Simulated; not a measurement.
FGe$_{2}$:
```
FGe2
1.0
    4.14851     0.00000     0.00000
   -2.07425     3.59271     0.00000
    0.00000     0.00000    41.00000
Ge F
4 2
Direct
  0.66667   0.33333   0.45176
  0.00000   0.00000   0.46963
  0.00000   0.00000   0.53037
  0.33333   0.66667   0.54824
  0.66667   0.33333   0.40878
  0.33333   0.66667   0.59122
```
The layer is periodic in x and y and isolated along z.

Relaxed with PBE. Special points in fractions of this cell's reciprocal vectors: Γ (0.000, 0.000, 0.000); M (0.500, 0.000, 0.000); K (0.333, 0.333, 0.000).

Q: List the band energies nearest the Fermi level at these points for plane-wave PAW PBE.

A: In eV from the Fermi level; about four levels below and three above (degenerate sets whole), none deeper than 8.9 eV; points with the same levels are listed once.

```
k                          below                above
-  -----------------------------  -------------------
Γ  -0.83 -0.83 -0.02 -0.02 -0.01  0.09 1.87 3.49 3.49
M        -3.99 -2.11 -1.80 -1.20       0.97 1.15 2.74
K        -3.96 -2.85 -2.85 -1.59       2.86 2.86 4.01
```

Space group P-3m1 (diamond (111) sheet of 2 bilayers). The layer was typed in or built on a layer type; whether it exists free-standing was not checked. The cell was relaxed with PBE under the symmetry of its start; whether a distortion lowers the energy is not shown. By electron count the level at -0.01 eV at Γ is the lowest conduction level, just above the valence pair at -0.02 eV. It falls below the Fermi level only because the run's Gaussian smearing of 0.05 eV is wider than this spacing, so the listed levels show a nearly closed gap at Γ, not a band overlap. A semilocal functional tends to make such gaps too small. Scalar-relativistic: spin–orbit coupling is off unless named, which matters more the heavier the elements.

Potentials: the later of the program's two PAW sets.
